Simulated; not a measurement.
Values for one crystal, relaxed and computed with PBE+D3(BJ) in a plane-wave PAW code; other levels are named.

| Item | Result |
|---|---|
| Volume per atom | 30.05 Å³ |
| Band gap | 0.21 eV (indirect) |
| Valence-band maximum | off the standard path, at k = (0.000, 0.154, -0.012) |
| Electron effective mass | 0.050, 0.12, 6.0 mₑ (principal values) |
| Formation energy from the elements (no fitted shifts) | -0.11 eV/atom |
| Hole effective mass | 0.066, 0.074, 2.5 mₑ (principal values) |
| Conduction-band minimum | on the K–Γ line, 94 % of the way from K (6 equivalent valleys) |

Question: Pick the material that matches.
(A) Te2Mo, P6_3/mmc (Te on 4f, Mo on 2c)
(B) MoS2, P6_3/mmc (Mo on 2b, S on 4f)
(C) GeSe, Pnma (Ge on 4c, Se on 4c)
(D) Ge2Sb2Te5, P3m1 (Pearson symbol hP9)

Answer: D, Ge2Sb2Te5, P3m1 (Pearson symbol hP9)

The start of the workflow was typed in or built on a structure type; neither database checked (COD, Materials Project) lists it. It is not the phase usual at ambient conditions (space group No. 164). Symmetry was held in the PBE+D3(BJ) relaxation; whether a distortion lowers the energy is not shown. The references are the lowest solids computed at this level, not always the standard phases. Spin–orbit coupling is left out wherever it is not named.

Potentials: the earlier of the program's two PAW sets.
